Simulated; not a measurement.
An input:

Input:
```yaml
crystal:
  lattice:
    - [0.0, 2.7532844798, 2.7532844798]
    - [2.7532844798, 0.0, 2.7532844798]
    - [2.7532844798, 2.7532844798, 0.0]
  atoms:
    - { symbol: Ga, position: [0.0, 0.0, 0.0] }
    - { symbol: P, position: [0.75, 0.75, 0.75] }
kpoints:
  mp_grid: { grid: [9, 9, 9] }
  band_path:
    path:
      - [[0.0, 0.0, 0.0], [0.5, 0.0, 0.5], [0.625, 0.25, 0.625]]  # Γ-X-U
      - [[0.375, 0.375, 0.75], [0.0, 0.0, 0.0], [0.5, 0.5, 0.5], [0.5, 0.25, 0.75], [0.5, 0.0, 0.5]]  # K-Γ-L-W-X
      - [VBM, CBM]
    npoints: 18
basis: { xc_grid: 2 }
hamiltonian:
  xc: pbe
  pseudopotentials: { paw: { folder: ./paw }, kind: paw }
scf:
  n_extra_bands: 8
  convergence: { dr2_threshold: 0.0000000001 }
  occupations: { method: fixed }
checkpoint: { write: static.run }
output:
  forces: true
  stress: true
  eigenvalues: true
  cutoff_correction: 700 eV
  dos:
    e_range: [-15.0, 12.0]
    de: 0.05
    nscf_kmesh: { grid: [13, 13, 13] }
    projected: { site_lists: { cell: [Ga, P] } }
```

### Question
How many symmetry operations and irreducible k-points will the run report?

### Answer
24 operations, 35 of 729 k-points.

### Question
With a cutoff of 420 eV, how many plane waves at Γ?

### Answer
869.

It took around 8 core-seconds (rough) on shared server cores.

Space group F-43m (zinc blende). Symmetry was held in the PBE relaxation.

Potentials: the earlier of the program's two PAW sets.

The program is a plane-wave DFT code.
